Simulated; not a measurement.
CaGaN (P4/nmm), relaxed with r²SCAN (plane waves, PAW): a = 3.5583 Å, b = 3.5583 Å, c = 7.5126 Å, α = 90.00°, β = 90.00°, γ = 90.00°.

- ΔH_f (eV/atom) = -0.86

Task: The same phase is relaxed and computed with PBE in the same code. What are the cell and these values now?

Result: a = 3.5904 Å, b = 3.5904 Å, c = 7.5640 Å, α = 90.00°, β = 90.00°, γ = 90.00°.

ΔH_f (eV/atom): -0.70

Standing as an ambient phase not checked: CaGaN, P4/nmm (Ca on 2c, Ga on 2c, N on 2c). All cells were relaxed under the symmetry of their starts (and spin orders); stability against distortions was not tested throughout. Scalar-relativistic: spin–orbit coupling is off unless named, which matters more the heavier the elements.

Potentials: the later of the program's two PAW sets.

The program is a plane-wave DFT code.

Formation energies count from the lowest solids of the elements computed at the same level, not from gases.
